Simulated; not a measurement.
CsGeI$_{3}$:
```
CELL_PARAMETERS angstrom
      4.12292     2.38037     3.39397
     -4.12292     2.38037     3.39397
      0.00000    -4.76074     3.39397
ATOMIC_POSITIONS crystal
  I  0.50819 0.00920 0.50819
  I  0.50819 0.50819 0.00920
  I  0.00920 0.50819 0.50819
  Cs 0.00964 0.00964 0.00964
  Ge 0.52680 0.52680 0.52680
```

x, y and z are the axes in which the lattice vectors are written.

Task: Give the high-frequency dielectric tensor and the Born effective charge tensors of the independent atoms from DFPT, the unnamed program at the PBEsol level (PAW).

Result: 
ε∞:
```
10.4  0.00  0.00
0.00  10.4  0.00
0.00  0.00  10.6
```
Z* of atom 1 (I), rows: field, columns: displacement, in e:
```
-3.27   1.45   1.97
 1.45  -1.60  -1.14
 2.01  -1.16  -2.32
```
Z* of atom 4 (Cs), rows: field, columns: displacement, in e:
```
1.38  0.00  0.00
0.00  1.38  0.00
0.00  0.00  1.37
```
Z* of atom 5 (Ge), rows: field, columns: displacement, in e:
```
5.93  0.00  0.00
0.00  5.93  0.00
0.00  0.00  5.59
```

Space group R3m. The workflow started from an entry of the Crystallography Open Database (COD, 293 K). Its standing as an ambient phase is unchecked. The PBEsol relaxation kept the symmetry of its start; its stability against distortions is not shown here. Scalar-relativistic: spin–orbit coupling is off unless named, which matters more the heavier the elements.

Potentials: the later of the program's two PAW sets.
